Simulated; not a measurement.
VCo3 (Cu3Au type, Pm-3m) at seven volumes, PBEsol (plane waves, PAW), scaled uniformly. One row is withheld.

```csv
V (Å³/atom),P (GPa)
9.472,32.44
9.784,19.80
10.097,9.09
10.409,0.01
10.721,-7.69
11.033,?
11.346,-19.74
```

Problem. Fit the shown pressures and predict the withheld one.

Solution. P = (3/2)B₀(x^(7/2) − x^(5/2))[1 + (3/4)(B′ − 4)(x − 1)] with x = (V₀/V)^(2/3). Least squares on the six rows gives V₀ = 10.409 Å³/atom, B₀ = 278 GPa, B′ = 4.49. At V = 11.033, x = 0.9619 and P = -14.21 GPa. The run itself gave -14.21 GPa.

The workflow started from a Materials Project entry (that database holds measured and hypothetical structures alike); the Crystallography Open Database copy checked does not list it. With V and Co taken as one species the cell has the higher symmetry Fm-3m, so it may be an ordered model of a mixed-site phase. Whether it is the stable phase at ambient conditions was not checked. The cell was relaxed with PBEsol under the symmetry of its start; of distortions, only those at the zone centre were tested. The run is not spin-polarised.

Potentials: the earlier of the program's two PAW sets. The files were generated under PBE; for other functionals the program regenerates the frozen cores, and for LDA and PBEsol the local potential too.
